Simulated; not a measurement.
Polymorphs of Ta2C, each relaxed with plane-wave PAW PBE:

A: P4/nmm
a = b = 3.525 Å, c = 6.519 Å, α = β = γ = 90.00°

| atom | site | symmetry | x | y | z |
|---|---|---|---|---|---|
| Ta | 2a | -4m2 | 0.0000 | 0.0000 | 0.0000 |
| Ta | 2c | 4mm | 0.5000 | 0.0000 | 0.3678 |
| C | 2c | 4mm | 0.0000 | 0.5000 | 0.2749 |

B: P-3m1
a = 3.1214 Å, b = 3.1214 Å, c = 4.9624 Å, α = 90.00°, β = 90.00°, γ = 120.00°

| atom | site | symmetry | x | y | z |
|---|---|---|---|---|---|
| Ta | 2d | 3m. | 0.3333 | 0.6667 | 0.2529 |
| C | 1a | -3m. | 0.0000 | 0.0000 | 0.0000 |

Rank these by energy per atom at 0 K (lowest first), as PBE gives it.

B (+0 meV/atom), A (+1001 meV/atom)

Constructed cells (a structure type filled with these elements, in neither database checked): A. Standing as an ambient phase not checked: B. All cells were relaxed under the symmetry of their starts (and spin orders); stability against distortions was not tested throughout. Rows with no word on spin ran without spin polarisation. Spin–orbit coupling is left out wherever it is not named.

Energies hold the estimated change up to a 700 eV cutoff; steps of a few meV lie near the error of the meshes.

Potentials: the later of the program's two PAW sets.
